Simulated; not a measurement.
Input file for the unnamed code:

Unnamed-code input:
```yaml
crystal:
  lattice:
    - [3.9697232395, 0.0, 0.0]
    - [0.0, 3.9697232395, 0.0]
    - [0.0, 0.0, 3.9697232395]
  atoms:
    - { symbol: In, position: [0.0, 0.0, 0.0] }
    - { symbol: Pd, position: [0.5, 0.5, 0.0] }
    - { symbol: Pd, position: [0.0, 0.5, 0.5] }
    - { symbol: Pd, position: [0.5, 0.0, 0.5] }
kpoints:
  mp_grid: { grid: [10, 10, 10] }
  band_path:
    path:
      - [[0.0, 0.0, 0.0], [0.0, 0.5, 0.0], [0.5, 0.5, 0.0], [0.0, 0.0, 0.0], [0.5, 0.5, 0.5], [0.0, 0.5, 0.0]]  # Γ-X-M-Γ-R-X
      - [[0.5, 0.5, 0.5], [0.5, 0.5, 0.0]]  # R-M
    npoints: 18
basis: { xc_grid: 2 }
hamiltonian:
  xc: pbesol
  pseudopotentials: { kind: paw }
scf:
  n_extra_bands: 8
  convergence: { dr2_threshold: 0.0000000001 }
  occupations: { method: gaussian, width: 0.1 }
checkpoint: { write: metal.run }
output:
  forces: true
  stress: true
  eigenvalues: true
  cutoff_correction: 700 eV
  dos:
    e_range: [-15.0, 12.0]
    de: 0.05
    nscf_kmesh: { grid: [16, 16, 16] }
    projected: { site_lists: { cell: [In, Pd] } }
```

Output (shortened):

```
Pseudopotentials: kind: paw
Pseudopotential: In, paw, valence charge 13
Pseudopotential: Pd, paw, valence charge 18
Functional definition: PBEsol
Crystal: 4 atoms, lattice volume = 62.558 Å³
Basis set: ecut = 420 eV, 1237 PW (Γ), exchange–correlation on 54×54×54 points (8 copies of the dense FFT grid, shifted against one another)
Bands: 42, of which v1, the nominal top of the filled ones, is band 34 counted from 1 (33 counted from 0)
Symmetry: 48 space group operations
Space group: Pm-3m (ITA 221), of the structure as read, at distance tolerance 4.0e-5 Å
k-points: 56 of 1000
PAW frozen core: In, regenerated for the run's functional, and the local potential with it
PAW frozen core: Pd, regenerated for the run's functional, and the local potential with it
Initial wavefunctions: pseudopotential atomic-orbital guess
Eigensolver: davidson
Functional: x = pbesol(κ = 0.804, μ = 0.12345679012345678), c = pbesol(β = 0.046)
SCF iter   1: F=—  HF=-26247.175366 eV  |F-HF|=—  |Δ(HF+E_count)|=         —  Δρ=1.17e-2  dr2=8.71e-2  ethr=1.77e-3  ⟨swp⟩=6.5  Hψ=9379  notcnv=0  defer=9
all-band conjugate gradients solve this SCF's bands
preconditioner: auto → Kerker (q_TF=auto, 2.760 Å⁻¹)
SCF iter   2: F=—  HF=-26247.159209 eV  |F-HF|=—  |Δ(HF+E_count)|=   1.62e-2  Δρ=4.74e-3  dr2=1.56e-2  ethr=1.30e-4  ⟨swp⟩=1.0  Hψ=2800  notcnv=0  defer=17
SCF iter   3: F=—  HF=-26247.155700 eV  |F-HF|=—  |Δ(HF+E_count)|=   3.51e-3  Δρ=9.55e-4  dr2=6.82e-4  ethr=2.33e-5  ⟨swp⟩=2.2  Hψ=2877  notcnv=0  defer=17
SCF iter   4: F=—  HF=-26247.155548 eV  |F-HF|=—  |Δ(HF+E_count)|=   1.52e-4  Δρ=2.03e-4  dr2=4.32e-5  ethr=1.02e-6  ⟨swp⟩=2.1  Hψ=2750  notcnv=0  defer=17
SCF iter   5: F=—  HF=-26247.155530 eV  |F-HF|=—  |Δ(HF+E_count)|=   1.81e-5  Δρ=5.18e-5  dr2=3.34e-6  ethr=6.45e-8  ⟨swp⟩=2.1  Hψ=2912  notcnv=0  defer=17
SCF iter   6: F=—  HF=-26247.155531 eV  |F-HF|=—  |Δ(HF+E_count)|=   7.79e-7  Δρ=1.65e-5  dr2=1.63e-7  ethr=4.98e-9  ⟨swp⟩=2.1  Hψ=3176  notcnv=0  defer=17
SCF iter   7: F=—  HF=-26247.155531 eV  |F-HF|=—  |Δ(HF+E_count)|=   3.93e-8  Δρ=3.80e-6  dr2=9.47e-9  ethr=2.43e-10  ⟨swp⟩=2.0  Hψ=3296  notcnv=0  defer=17
SCF iter   8: F=—  HF=-26247.155531 eV  |F-HF|=—  |Δ(HF+E_count)|=   1.34e-9  Δρ=9.42e-7  dr2=5.87e-10  ethr=1.41e-11  ⟨swp⟩=2.1  Hψ=3132  notcnv=0  defer=17
SCF iter   9: F=-26247.155531 eV  HF=-26247.155531 eV  |F-HF|=0.00e0  |Δ(HF+E_count)|=  6.55e-11  Δρ=1.84e-7  dr2=1.60e-11  ethr=1.00e-12  ⟨swp⟩=8.6  Hψ=9578  notcnv=0
SCF 1 converged in 9 iterations: F = -26247.155531 eV  dr2 = 1.60e-11
NSCF: frozen V_eff on 110 k-points
NSCF: frozen V_eff on 165 k-points
SCF converged after 9 iterations
Free energy (F): -26247.155531 eV
Harris-Foulkes:  -26247.155531 eV  (|F-HF|=0.00e0)
Internal energy: -26247.137520 eV  (E = F + TS)
E sigma→0 (E₀):  -26247.146525 eV
Entropy (-TS):   -0.018011 eV (-4.503 meV/atom)
Estimated correction to a cutoff of 700 eV: -0.008378 eV
Fermi energy:    18.318764 eV
--- Per-component energies (eV) ---
  E_band       = -401.229496
  E_kinetic    = 1790.038759
  E_local      = -6407.883276  (includes V_loc(G=0)·N_el)
  E_nonlocal   = 1027.513177
  E_hartree    = 2610.573096
  E_xc         = -718.508774
  E_vxc        = -736.167114  (∫ρ·V_xc dr)
  E_paw        = -15141.278698  (= ΣΔE_a)
  E_vpaw       = -1295.877948  (= ΣTr[D̂ρ^β])
  E_aug_tail   = 0.000662  (compensation charges beyond the density's cutoff)
  E_ewald      = -9408.735941
  E_core_change = 1.143475  (= ΣΔE_core)
  E_smearing   = -0.018011  (= −TS)
  E_closure    = 0.000000  (closes the sum)
  Σ components = -26247.155531   (vs F -26247.155531, Δ=0.00e0)
  [band-id]    e_kinetic+e_local+e_nonlocal+2·e_hartree+e_vxc+e_vpaw+e_augmentation_tail = -401.229547   (vs E_band -401.229496, Δ=-5.15e-5)
--- Forces (eV/Å), atoms counted from 1 ---
  atom   1  In     0.00000000     0.00000000     0.00000000
  atom   2  Pd     0.00000000     0.00000000     0.00000000
  atom   3  Pd     0.00000000     0.00000000     0.00000000
  atom   4  Pd     0.00000000     0.00000000     0.00000000
  max |Σ_I F_I| component: 0.0 eV/Å
--- Stress (GPa, compression-positive) ---
        0.005838       0.000000       0.000000
        0.000000       0.005838       0.000000
        0.000000       0.000000       0.005838
  P = ⅓ Tr σ = 0.0058 GPa (0.058 kbar)
  The stress holds the Pulay correction. Without it, at fixed plane waves, as pw.x and ABINIT print it: P = -0.0582 GPa
  The stress includes an estimate of the error left by incomplete SCF convergence (largest component 0.0000 GPa).
--- Band table (eV; the first three rows and the last of 56) ---
  k-point 0: bands = ["-65.5919", "-65.5495", "-65.5495", "-31.4491", "-31.4491", "-31.4491", "-31.3423", "-31.3423", "-31.3423", "-31.1973", "-31.1973", "-31.1973", "4.2306", "4.2306", "4.2888", "4.2888", "4.2888", "9.3317", "13.0862", "14.1797", "14.1797", "14.1797", "14.3526", "14.3526", "16.5688", "16.5688", "16.5688", "17.5406", "17.5406", "18.0738", "18.4895", "18.4895", "18.4895", "19.4304", "19.4304", "19.4304", "24.6213", "26.5859", "26.5859", "28.6240", "28.6240", "28.6240"]
  k-point 1: bands = ["-65.5910", "-65.5505", "-65.5495", "-31.4460", "-31.4460", "-31.4444", "-31.3431", "-31.3431", "-31.3425", "-31.2026", "-31.1996", "-31.1996", "4.2351", "4.2429", "4.2900", "4.2929", "4.2929", "9.4398", "13.1545", "14.1964", "14.2126", "14.2126", "14.3000", "14.4241", "16.4487", "16.4487", "16.5359", "17.4372", "17.5360", "18.0022", "18.1429", "18.1429", "18.4897", "18.9496", "19.9488", "19.9488", "24.8429", "26.5860", "26.8924", "28.5892", "28.5892", "28.5894"]
  k-point 2: bands = ["-65.5884", "-65.5531", "-65.5495", "-31.4374", "-31.4374", "-31.4309", "-31.3459", "-31.3459", "-31.3432", "-31.2177", "-31.2057", "-31.2057", "4.2468", "4.2752", "4.2931", "4.3036", "4.3036", "9.7590", "13.3414", "14.1184", "14.2422", "14.3022", "14.3022", "14.6307", "16.1799", "16.1799", "16.4479", "17.1130", "17.5096", "17.6418", "17.6418", "17.8077", "18.0277", "18.4903", "20.9055", "20.9055", "24.8582", "26.5919", "27.7110", "28.1259", "28.1259", "28.9163"]
  k-point 55: bands = ["-65.5635", "-65.5635", "-65.5635", "-31.4648", "-31.4595", "-31.4595", "-31.4595", "-31.2631", "-31.2631", "-31.2631", "-31.1753", "-31.1753", "4.2445", "4.2445", "4.2445", "4.4134", "4.4134", "11.3899", "14.0201", "14.0201", "14.0201", "15.4305", "15.4305", "15.4305", "16.6822", "16.6822", "16.6822", "16.9296", "16.9296", "17.0027", "17.0027", "17.0027", "18.1578", "18.1578", "18.1578", "19.1034", "21.0631", "23.7193", "23.7193", "23.7193", "33.1510", "33.1510"]
  band table: 42 of 42 bands, residual norms ≤ 1.0e-3 eV
```

Cost: very roughly 29 core-seconds on shared cores.

The workflow started from a Materials Project entry (that database holds measured and hypothetical structures alike); the Crystallography Open Database copy checked does not list it. With In and Pd taken as one species the cell has the higher symmetry Fm-3m, so it may be an ordered model of a mixed-site phase. Whether it is the stable phase at ambient conditions was not checked. The cell was relaxed with PBEsol under the symmetry of its start; of distortions, only those at the zone centre were tested. No spin polarisation was allowed. Scalar-relativistic: spin–orbit coupling is off unless named, which matters more the heavier the elements.

Potentials: the later of the program's two PAW sets.

The unnamed code is a plane-wave DFT program.
